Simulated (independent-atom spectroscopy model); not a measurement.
Calculated thin-foil intensities (RBEB ionisation, xraylib yields and rates) for an ideal detector. Only a fixed set of main lines is modelled (Kα, Kβ; from Sc Lℓ, Lη, Lα, Lβ1-4,6,15, Lγ1-3; from Gd Mα and Mβ, which are rough), and Siegbahn partners within 80 eV are merged at their weighted mean. Lines under 0.5 % are left out. Conditions: 300 keV beam, spectrum up to 20 keV.

Task: Every element of the compound shows at least one peak. Which elements are present, and in what ratio?

```tsv
energy (keV)	relative intensity
1.254	44.4
1.487	94.6
1.554	1.2
1.740	100.0
1.836	2.8
```

In this model the signal per atom, relative to the largest, is 0.888 for the peak at 1.254, 0.946 for the peak at 1.487, 1.00 for the peak at 1.740.

Result: MgAl₂Si₂. Assignments: 1.254 Mg Kα1,2, 1.487 Al Kα1,2, 1.554 Al Kβ1,3, 1.740 Si Kα1,2, 1.836 Si Kβ1,3. Intensity over signal per atom gives Mg 44.4/0.888 ≈ 50, Al 94.6/0.946 ≈ 100, Si 100.0/1.00 ≈ 100, in the ratio 1 : 2 : 2.
